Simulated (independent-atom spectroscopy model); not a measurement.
## X-ray reflectivity of Be / NbN / InP / Al₂O₃

Simulated: specular X-ray reflectivity by Parratt recursion with Névot-Croce roughness and Henke factors; no beam divergence or background; θ is the grazing angle of incidence, not 2θ. Photon energy 8047.8 eV; layers from the top.

| layer | density (g/cm³) | thickness (nm) | roughness of its top (nm) |
| --- | --- | --- | --- |
| Be | 1.84 | 14.6 | 0.32 |
| NbN | 7.63 | 7.28 | 0.42 |
| InP | 4.24 | 6.93 | 0.75 |
| Al₂O₃ | 3.95 | substrate | 0.81 |

(θ (°), log₁₀ R): (0.080, 0.00), (0.110, 0.00), (0.140, 0.00), (0.170, 0.00), (0.200, -0.01), (0.230, -0.02), (0.260, -0.05), (0.290, -0.18), (0.320, -0.28), (0.350, -0.33), (0.380, -0.41), (0.410, -0.56), (0.440, -0.78), (0.470, -1.05), (0.500, -1.29), (0.530, -1.46), (0.560, -1.58), (0.590, -1.74), (0.620, -1.96), (0.650, -2.25), (0.680, -2.60), (0.710, -2.93), (0.740, -3.13), (0.770, -3.23), (0.800, -3.20), (0.830, -2.98), (0.860, -2.75), (0.890, -2.60), (0.920, -2.55), (0.950, -2.59), (0.980, -2.72), (1.010, -2.94), (1.040, -3.20), (1.070, -3.41), (1.100, -3.46), (1.130, -3.44), (1.160, -3.43), (1.190, -3.48), (1.220, -3.57), (1.250, -3.69), (1.280, -3.83), (1.310, -3.99), (1.340, -4.18), (1.370, -4.36), (1.400, -4.33), (1.430, -4.11), (1.460, -3.90), (1.490, -3.78), (1.520, -3.75), (1.550, -3.81), (1.580, -3.96), (1.610, -4.19), (1.640, -4.48), (1.670, -4.70), (1.700, -4.69), (1.730, -4.56), (1.760, -4.47), (1.790, -4.43), (1.820, -4.45), (1.850, -4.52)

The reflectivity stays below one half from 0.35° on. Away from its ends the grid shows 4 minima deeper than 0.02 in log₁₀ R, and log₁₀ R is -4.5 at 1.85°.
